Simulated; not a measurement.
Consider the following.

AlB2:
```
AlB2
1.0
    2.99502     0.00000     0.00000
   -1.49751     2.59376     0.00000
    0.00000     0.00000     3.26113
Al B
1 2
Cartesian
  0.00000   0.00000   0.00000
  1.49751   0.86459   1.63057
  0.00000   1.72917   1.63057
```

This is the r²SCAN-relaxed structure.

**Question.** All from r²SCAN (plane waves, PAW), unless another level is named. Predict the electronic character.

**Answer.** metallic (no gap).

**Question.** Next, the density of states at the Fermi level?

**Answer.** 0.12 states/eV per atom (mean over ±0.08 eV).

**Question.** What about the formation energy from the elements (no fitted shifts)?

**Answer.** -46 meV/atom.

Space group P6/mmm. Symmetry was held in the r²SCAN relaxation. The references are the lowest solids computed at this level, not always the standard phases.

Potentials: the earlier of the program's two PAW sets. The files were generated under PBE; for other functionals the program regenerates the frozen cores, and for LDA and PBEsol the local potential too.
